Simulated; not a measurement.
Clean, relaxed (101) surface of Al₂Ru, space group I4/mmm (No. 139) (top face towards +c; atoms held fixed, by place in the list: 1, 2, 3, 4, 5, 6, 7, 8):

```yaml
crystal:
  lattice:
    - [6.29943, 0.00000, 0.00000]
    - [-1.57486, 4.52044, 0.00000]
    - [0.00000, 0.00000, 24.85145]
  atoms:
    - { symbol: Al, position: [0.35035, 0.40140, 0.34203] }
    - { symbol: Al, position: [0.85035, 0.40140, 0.34203] }
    - { symbol: Al, position: [0.21034, 0.84134, 0.37990] }
    - { symbol: Al, position: [0.71034, 0.84134, 0.37990] }
    - { symbol: Ru, position: [0.06069, 0.24275, 0.42036] }
    - { symbol: Ru, position: [0.56069, 0.24275, 0.42036] }
    - { symbol: Al, position: [0.41104, 0.64415, 0.46083] }
    - { symbol: Al, position: [0.91104, 0.64415, 0.46083] }
    - { symbol: Al, position: [0.27284, 0.09137, 0.49944] }
    - { symbol: Al, position: [0.77284, 0.09137, 0.49944] }
    - { symbol: Ru, position: [0.12261, 0.49024, 0.53771] }
    - { symbol: Ru, position: [0.62261, 0.49024, 0.53771] }
    - { symbol: Al, position: [0.47457, 0.89783, 0.57965] }
    - { symbol: Al, position: [0.97457, 0.89783, 0.57965] }
    - { symbol: Al, position: [0.33437, 0.33920, 0.62329] }
    - { symbol: Al, position: [0.83437, 0.33920, 0.62329] }
    - { symbol: Ru, position: [0.19069, 0.76236, 0.65073] }
    - { symbol: Ru, position: [0.69069, 0.76236, 0.65073] }
```

Method: DFT PBE, scalar-relativistic, plane waves, PAW. Plane waves to 420 eV, a k mesh through Γ of 5×7×1 on the computed 18-atom cell and Gaussian smearing (0.10 eV); no spin polarisation. The cell repeats along c with a dipole correction in the vacuum.

E_ads counts from the clean slab and the free adsorbate (spin-polarised where it has unpaired electrons); negative means bound. With the adsorbate the cell is lengthened along c to keep the vacuum.

Task: Na (atom) is put at the bridge (Ru-Ru) at (0.94, 0.76) site, one adsorbate per 28.5 Å². What structure does it relax to?

Result: E_ads = -1.98 eV. Contacts: Na–Ru 3.09 Å, Na–Al 3.09 Å, Na–Al 3.12 Å, Na–Ru 3.19 Å.

```yaml
crystal:
  lattice:
    - [6.29943, 0.00000, 0.00000]
    - [-1.57486, 4.52044, 0.00000]
    - [0.00000, 0.00000, 26.85145]
  atoms:
    - { symbol: Al, position: [0.35035, 0.40140, 0.31656] }
    - { symbol: Al, position: [0.85035, 0.40140, 0.31656] }
    - { symbol: Al, position: [0.21034, 0.84134, 0.35160] }
    - { symbol: Al, position: [0.71034, 0.84134, 0.35160] }
    - { symbol: Ru, position: [0.06069, 0.24275, 0.38905] }
    - { symbol: Ru, position: [0.56069, 0.24275, 0.38905] }
    - { symbol: Al, position: [0.41104, 0.64415, 0.42651] }
    - { symbol: Al, position: [0.91104, 0.64415, 0.42651] }
    - { symbol: Al, position: [0.26671, 0.09032, 0.46295] }
    - { symbol: Al, position: [0.77881, 0.09209, 0.46175] }
    - { symbol: Ru, position: [0.12129, 0.49232, 0.49809] }
    - { symbol: Ru, position: [0.62375, 0.48871, 0.49759] }
    - { symbol: Al, position: [0.48200, 0.89993, 0.53312] }
    - { symbol: Al, position: [0.96589, 0.89545, 0.54013] }
    - { symbol: Al, position: [0.33496, 0.32573, 0.57392] }
    - { symbol: Al, position: [0.82981, 0.34965, 0.58098] }
    - { symbol: Ru, position: [0.21762, 0.77169, 0.60232] }
    - { symbol: Ru, position: [0.66260, 0.76322, 0.60447] }
    - { symbol: Na, position: [0.05722, 0.17465, 0.67231] }
```

Each end is the local minimum or symmetric point that its start leads to. The slab is only 7.9 Å thick, so the energies aren't converged with thickness.

Cost: 4 runs of about 3.1 core-hours in all, on Intel Xeon Processor @ 2.70GHz (shared hosts).